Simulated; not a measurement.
## Settings compared: Ti$_{3}$Pd

The input file (plane waves):

```yaml
crystal:
  lattice:
    - [4.103875, 0.0, 0.0]
    - [0.0, 4.103875, 0.0]
    - [0.0, 0.0, 4.103875]
  atoms:
    - { symbol: Ti, position: [0.0, 0.5, 0.5] }
    - { symbol: Ti, position: [0.5, 0.0, 0.5] }
    - { symbol: Ti, position: [0.5, 0.5, 0.0] }
    - { symbol: Pd, position: [0.0, 0.0, 0.0] }
  symmetry: { tolerance: 0.0003 }
kpoints:
  mp_grid: { grid: [5, 5, 5], shift: [0, 0, 0] }
magnetization:
  spin_polarized: false
scf:
  occupations: { method: methfessel_paxton, width: 0.0127 }
hamiltonian:
  pseudopotentials: { kind: paw }
  xc: pbe
basis:
  ecutwfc: 420
output:
  forces: true
  stress: true
  eigenvalues: true
```

The command:

```bash
dft run input.yaml --threads 1 --pin off --max-ram 2560MiB --backend cpu --events-out ev --progress --plain --runs-dir out
```

Origin of the cell: a known structure type with other elements, at an estimated volume, so it need not be a known compound.

Output of this run (shortened):

```
SCF iter   1: F=—  HF=-14472.634402 eV  Δρ=4.12e-3  dr2=1.04e-2
SCF iter   2: F=—  HF=-14472.634189 eV  S|Δr|=    0.00e0  Δρ=1.83e-3  dr2=2.36e-3  defer=14
SCF iter   3: F=—  HF=-14472.633796 eV  S|Δr|=    0.00e0  Δρ=4.51e-4  dr2=1.33e-4  defer=14
SCF iter   4: F=—  HF=-14472.633793 eV  S|Δr|=    0.00e0  Δρ=1.24e-4  dr2=1.41e-5  defer=14
SCF iter   5: F=—  HF=-14472.633640 eV  S|Δr|=    0.00e0  Δρ=2.34e-5  dr2=3.93e-7  defer=14
SCF iter   6: F=-14472.633640 eV  HF=-14472.633640 eV  S|Δr|=    0.00e0  Δρ=6.96e-6  dr2=3.37e-8
SCF 1 converged in 6 iterations: F = -14472.633640 eV  dr2 = 3.37e-8
SCF converged after 6 iterations
Stability not checked: this state was not tested for a lower state beside it, because cold or Methfessel-Paxton smearing, or corrected tetrahedra, fill the levels in a way that the test cannot read (fill_not_monotonic; […]
Free energy (F): -14472.633640 eV
Harris-Foulkes:  -14472.633640 eV  (|F-HF|=1.71e-8)
Internal energy: -14472.633315 eV  (E = F + TS)
E sigma→0 (E₀):  -14472.633559 eV
Entropy (-TS):   -0.000325 eV (-0.081 meV/atom)
Fermi energy:    14.295752 eV
--- Per-component energies (eV) ---
  E_band       = -689.340006
  E_kinetic    = 1325.667956
  E_local      = -4591.773370  (includes V_loc(G=0)·N_el)
  E_nonlocal   = 238.517209
  E_hartree    = 1877.114224
  E_xc         = -460.541388
  E_vxc        = -576.687348  (∫ρ·V_xc dr)
  E_paw        = -6890.981097  (= ΣΔE_a)
  E_vpaw       = -839.292371  (= ΣTr[D̂ρ^β])
  E_aug_tail   = 0.000472  (compensation charges beyond the density's cutoff)
  E_ewald      = -5970.637321
  E_smearing   = -0.000325  (= −TS)
  Σ components = -14472.633640   (vs F -14472.633640, Δ=0.00e0)
--- Forces (eV/Å), atoms counted from 1 ---
  atom   1  Ti     0.000000     0.000000     0.000000
  atom   2  Ti     0.000000    -0.000000    -0.000000
  atom   3  Ti     0.000000    -0.000000    -0.000000
  atom   4  Pd     0.000000    -0.000000     0.000000
  max |Σ_I F_I| component: 0.0 eV/Å
--- Stress (GPa, compression-positive) ---
       -5.601249       0.000000       0.000000
        0.000000      -5.601249       0.000000
        0.000000       0.000000      -5.601249
  P = ⅓ Tr σ = -5.6012 GPa (-56.012 kbar)
```

The same input was run again with these changes:

1. `hamiltonian.pseudopotentials` { kind: paw } → { kind: nc, accuracy: standard }; `magnetization` { spin_polarized: false } → { spin_polarized: true } (starts: ferro); typed moments: Ti1 2, Ti2 3, Ti3 3, Pd4 3
2. `hamiltonian.xc` pbe → r2scan; `scf.initial_density.chi_scale` default → 0.1
3. `scf.mixing.preconditioner` default → ldos
4. `scf.occupations.width` 0.0127 → default; `scf.occupations.method` methfessel_paxton → tetrahedron_uncorrected

| run | end | SCF iterations | P (GPa) | max force component (eV/Å) | moment (μB) | ΔE(σ→0) (meV/atom) |
| --- | --- | --- | --- | --- | --- | --- |
| base | converged | 6 | -5.60 | 0.000 | – | 0 |
| 1 | converged | 28 | -17.55 | 0.000 | 0.09 | – |
| 2 | converged | 10 | -7.33 | 0.000 | – | – |
| 3 | converged | 10 | -5.60 | 0.000 | – | 0.00 |
| 4 | converged | 7 | -5.38 | 0.000 | – | 3.28 |

Energies are compared only where functional, datasets, charge and starting cell are the same.

Caveats of the base run: no moments, though an odd count or open d shells may carry them; the k mesh is coarse if the cell is a metal.

Run 1: a starting moment was lost; the cutoff lies below the datasets' advice.
Run 2: the cutoff lies below the datasets' advice.

The base run took 1.3 s on 1 thread of Intel(R) Xeon(R) Platinum 8375C CPU @ 2.90GHz (Ice Lake) (shared host), peak memory 0.39 GiB, from the program's own first density.
